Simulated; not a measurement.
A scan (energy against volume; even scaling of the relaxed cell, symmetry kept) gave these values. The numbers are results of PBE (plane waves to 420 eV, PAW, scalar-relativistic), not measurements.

| Quantity | Value |
|---|---|
| Bulk modulus at fixed cell shape B₀ (third-order Birch-Murnaghan fit) | 190 GPa |
| Pressure derivative B₀′ (fit) | 4.3 |
| Equilibrium volume of the fit | 16.00 Å³/atom |

### Question
Of these crystals, all scanned alike, which one is it?
A) Sn (beta-Sn type, space group I4_1/amd)
B) SiO₂ (rutile)
C) NbP (NbAs type, space group I4_1md)

### Answer
C, NbP (NbAs type, space group I4_1md). The others have, for the bulk modulus at fixed cell shape: Sn 47.5 GPa, SiO2 277 GPa

All were relaxed with their symmetry unable to fall. At this level the bands of NbP touch or barely overlap. NbP is run without spin polarisation. The NbAs type is the known structure of NbP, a Weyl semimetal. With the shape held, the modulus is that of even scaling; a crystal free to change shape is softer.

(Under strain, the slope of the energy per volume gives the stress and its curvature an elastic modulus.)
